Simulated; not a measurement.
A run. Input:

Input:
```yaml
crystal:
  lattice:
    - [0.0, 8.6692169769, -2.6972856792]
    - [0.0, 8.6692169769, 2.6972856792]
    - [7.2357862762, 0.0, 0.0]
  atoms:
    - { symbol: Na, position: [0.2736201467, 0.0658107698, 0.75] }
    - { symbol: Na, position: [0.9341892302, 0.7263798533, 0.25] }
    - { symbol: Nb, position: [0.1173277183, 0.6516196359, 0.75] }
    - { symbol: Nb, position: [0.3483803641, 0.8826722817, 0.25] }
    - { symbol: Cu, position: [0.2500658715, 0.7499341285, 0.0] }
    - { symbol: Cu, position: [0.2500658715, 0.7499341285, 0.5] }
    - { symbol: Cu, position: [0.6260749548, 0.1587042394, 0.75] }
    - { symbol: Cu, position: [0.8412957606, 0.3739250452, 0.25] }
    - { symbol: S, position: [0.7532211399, 0.8133175643, 0.75] }
    - { symbol: S, position: [0.1866824357, 0.2467788601, 0.25] }
    - { symbol: S, position: [0.3774377519, 0.4066108823, 0.0040197353] }
    - { symbol: S, position: [0.5933891177, 0.6225622481, 0.9959802647] }
    - { symbol: S, position: [0.3774377519, 0.4066108823, 0.4959802647] }
    - { symbol: S, position: [0.5933891177, 0.6225622481, 0.5040197353] }
    - { symbol: S, position: [0.9968122746, 0.0115695071, 0.25] }
    - { symbol: S, position: [0.9884304929, 0.0031877254, 0.75] }
kpoints:
  mp_grid: { grid: [6, 6, 4] }
  band_path:
    path:
      - [[0.0, 0.0, 0.0], [0.5, 0.5, 0.0], [0.2742010471, 0.7257989529, 0.0]]  # Γ-Y-F_0
      - [[-0.2742010471, 0.2742010471, 0.0], [0.0, 0.0, 0.0], [0.0, 0.0, 0.5], [-0.2742010471, 0.2742010471, 0.5]]  # Δ_0-Γ-Z-B_0
      - [[0.2742010471, 0.7257989529, 0.5], [0.5, 0.5, 0.5], [0.5, 0.5, 0.0]]  # G_0-T-Y
      - [[0.0, 0.0, 0.0], [0.0, 0.5, 0.0], [0.0, 0.5, 0.5], [0.0, 0.0, 0.5], [0.5, 0.5, 0.5]]  # Γ-S-R-Z-T
      - [VBM, CBM]
    npoints: 5
basis: { xc_grid: 2 }
hamiltonian:
  xc: lda
  pseudopotentials: { kind: paw }
scf:
  n_extra_bands: 32
  convergence: { dr2_threshold: 0.0000000001 }
  occupations: { method: fixed }
checkpoint: { write: static.run }
output:
  forces: true
  stress: true
  eigenvalues: true
  cutoff_correction: 700 eV
  dos:
    e_range: [-15.0, 12.0]
    de: 0.05
    nscf_kmesh: { grid: [8, 8, 6] }
    projected: { site_lists: { cell: [Cu, Na, Nb, S] } }
```

Output (shortened):

```
Pseudopotential: Na, paw, valence charge 9
Pseudopotential: Nb, paw, valence charge 13
Pseudopotential: Cu, paw, valence charge 19
Pseudopotential: S, paw, valence charge 6
Functional definition: SPW92
Crystal: 16 atoms, lattice volume = 338.394 Å³
Basis set: ecut = 420 eV, 6605 PW (Γ), exchange–correlation on 128×128×100 points (8 copies of the dense FFT grid, shifted against one another)
Bands: 116, of which v1, the nominal top of the filled ones, is band 84 counted from 1 (83 counted from 0)
Symmetry: 4 space group operations
Space group: Ama2 (ITA 40), of the structure as read, at distance tolerance 7.0e-5 Å
k-points: 39 of 144 (time reversal used)
SCF iter   1: F=—  HF=-45009.528906 eV  |F-HF|=—  |Δ(HF+E_count)|=         —  Δρ=9.81e-3  dr2=2.10e-1  ethr=1.77e-3  ⟨swp⟩=5.0  Hψ=14886  notcnv=0  defer=1144
preconditioner: auto → Resta (q_TF=auto, 2.428 Å⁻¹)
SCF iter   2: F=—  HF=-45009.522901 eV  |F-HF|=—  |Δ(HF+E_count)|=   6.00e-3  Δρ=9.23e-3  dr2=2.52e-1  ethr=1.25e-4  ⟨swp⟩=2.0  Hψ=8511  notcnv=0  defer=1115
SCF iter   3: F=—  HF=-45009.481478 eV  |F-HF|=—  |Δ(HF+E_count)|=   4.14e-2  Δρ=3.96e-3  dr2=2.89e-2  ethr=1.25e-4  ⟨swp⟩=2.1  Hψ=5359  notcnv=0  defer=1136
SCF iter   4: F=—  HF=-45009.475280 eV  |F-HF|=—  |Δ(HF+E_count)|=   6.20e-3  Δρ=1.03e-3  dr2=3.95e-3  ethr=1.72e-5  ⟨swp⟩=2.0  Hψ=5021  notcnv=0  defer=1169
SCF iter   5: F=—  HF=-45009.474711 eV  |F-HF|=—  |Δ(HF+E_count)|=   5.69e-4  Δρ=4.12e-4  dr2=7.03e-4  ethr=2.35e-6  ⟨swp⟩=2.0  Hψ=5252  notcnv=0  defer=1170
SCF iter   6: F=—  HF=-45009.474650 eV  |F-HF|=—  |Δ(HF+E_count)|=   6.14e-5  Δρ=1.93e-4  dr2=1.44e-4  ethr=4.19e-7  ⟨swp⟩=2.0  Hψ=4855  notcnv=0  defer=971
SCF iter   7: F=—  HF=-45009.474687 eV  |F-HF|=—  |Δ(HF+E_count)|=   3.73e-5  Δρ=3.40e-4  dr2=2.82e-4  ethr=8.55e-8  ⟨swp⟩=2.0  Hψ=6830  notcnv=0  defer=971  recentre
SCF iter   8: F=—  HF=-45009.474648 eV  |F-HF|=—  |Δ(HF+E_count)|=   3.93e-5  Δρ=1.27e-4  dr2=5.25e-5  ethr=8.55e-8  ⟨swp⟩=2.0  Hψ=6673  notcnv=0  defer=971
SCF iter  16: F=-45009.474395 eV  HF=-45009.474395 eV  |F-HF|=7.28e-11  |Δ(HF+E_count)|=  4.37e-11  Δρ=1.68e-7  dr2=6.97e-11  ethr=1.00e-12  ⟨swp⟩=3.0  Hψ=13573  notcnv=0
SCF 1 converged in 16 iterations: F = -45009.474395 eV  dr2 = 6.97e-11
NSCF: frozen V_eff on 52 k-points
NSCF: frozen V_eff on 52 k-points
NSCF: frozen V_eff on 52 k-points
NSCF: frozen V_eff on 52 k-points
NSCF: frozen V_eff on 32 k-points
NSCF: frozen V_eff on 19 k-points
NSCF: frozen V_eff on 15 k-points
NSCF: frozen V_eff on 12 k-points
NSCF: frozen V_eff on 5 k-points
NSCF: frozen V_eff on 13 k-points
NSCF: frozen V_eff on 3 k-points
NSCF: frozen V_eff on 65 k-points
NSCF: frozen V_eff on 84 k-points
SCF converged after 16 iterations
Free energy (F): -45009.474395 eV
Harris-Foulkes:  -45009.474395 eV  (|F-HF|=7.28e-11)
Internal energy: -45009.474395 eV  (E = F + TS)
E sigma→0 (E₀):  -45009.474395 eV
Estimated correction to a cutoff of 700 eV: -0.017570 eV
Fermi energy:    6.398216 eV
--- Per-component energies (eV) ---
  E_band       = -3024.921324
  E_kinetic    = 3100.066826
  E_local      = -35050.688982  (includes V_loc(G=0)·N_el)
  E_nonlocal   = 2301.224667
  E_hartree    = 15239.543975
  E_xc         = -1554.055808
  E_vxc        = -1691.847719  (∫ρ·V_xc dr)
  E_paw        = -17347.637001  (= ΣΔE_a)
  E_vpaw       = -2162.765027  (= ΣTr[D̂ρ^β])
  E_aug_tail   = 0.000781  (compensation charges beyond the density's cutoff)
  E_ewald      = -11702.086241
  E_core_change = 4.157389  (= ΣΔE_core)
  E_smearing   =  0.000000  (= −TS)
  E_closure    = 0.000000  (closes the sum)
  Σ components = -45009.474395   (vs F -45009.474395, Δ=0.00e0)
  [band-id]    e_kinetic+e_local+e_nonlocal+2·e_hartree+e_vxc+e_vpaw+e_augmentation_tail = -3024.921504   (vs E_band -3024.921324, Δ=-1.80e-4)
--- Forces (eV/Å), atoms counted from 1 ---
  atom   1  Na     0.00000000    -0.00047815    -0.00019938
  atom   2  Na     0.00000000     0.00047815    -0.00019938
  atom   3  Nb     0.00000000    -0.00047142    -0.00067223
  atom   4  Nb     0.00000000     0.00047142    -0.00067223
  atom   5  Cu     0.00000000     0.00000000    -0.00000278
  atom   6  Cu     0.00000000     0.00000000    -0.00000278
  atom   7  Cu     0.00000000     0.00139037     0.00008963
  atom   8  Cu     0.00000000    -0.00139037     0.00008963
  atom   9  S      0.00000000    -0.00080718     0.00016878
  atom  10  S      0.00000000     0.00080718     0.00016878
  atom  11  S      0.00000286    -0.00077554     0.00039495
  atom  12  S     -0.00000286     0.00077554     0.00039495
  atom  13  S     -0.00000286    -0.00077554     0.00039495
  atom  14  S      0.00000286     0.00077554     0.00039495
  atom  15  S      0.00000000    -0.00018831    -0.00017351
  atom  16  S      0.00000000     0.00018831    -0.00017351
  max |Σ_I F_I| component: 8.08e-7 eV/Å
--- Stress (GPa, compression-positive) ---
       -0.001820       0.000000       0.000000
        0.000000       0.004415       0.000000
        0.000000       0.000000      -0.001105
  P = ⅓ Tr σ = 0.0005 GPa (0.005 kbar)
--- Band table (eV; the first three rows and the last of 39) ---
  k-point 0: bands = ["-105.1788", "-105.1788", "-105.1022", "-105.1022", "-63.0840", "-63.0838", "-63.0215", "-63.0215", "-62.9732", "-62.9728", "-62.9565", "-62.9564", "-62.8873", "-62.8873", "-62.8776", "-62.8776", "-48.4292", "-48.4289", "-45.0603", …
  k-point 1: bands = ["-105.1788", "-105.1788", "-105.1022", "-105.1022", "-63.0840", "-63.0838", "-63.0215", "-63.0215", "-62.9732", "-62.9728", "-62.9565", "-62.9564", "-62.8873", "-62.8873", "-62.8776", "-62.8776", "-48.4292", "-48.4290", "-45.0603", …
  k-point 2: bands = ["-105.1788", "-105.1788", "-105.1022", "-105.1022", "-63.0839", "-63.0839", "-63.0215", "-63.0215", "-62.9730", "-62.9730", "-62.9564", "-62.9564", "-62.8873", "-62.8873", "-62.8776", "-62.8776", "-48.4291", "-48.4291", "-45.0603", …
  k-point 38: bands = ["-105.1788", "-105.1788", "-105.1022", "-105.1022", "-63.0839", "-63.0839", "-63.0215", "-63.0215", "-62.9730", "-62.9730", "-62.9564", "-62.9564", "-62.8873", "-62.8873", "-62.8776", "-62.8776", "-48.4291", "-48.4291", "-45.0603", …
```

Cost: around 22 core-minutes (rough) on shared cores.

The first step of the workflow began from a Materials Project structure, measured or hypothetical; the Crystallography Open Database files this formula in space group No. 40, but the cells were not matched. Whether it is the stable phase at ambient conditions was not checked. The cell was relaxed with LDA under the symmetry of its start; its stability against distortions is not shown here. The run is not spin-polarised. Spin–orbit coupling is left out wherever it is not named.

Potentials: the later of the program's two PAW sets.

The program is a plane-wave DFT code.
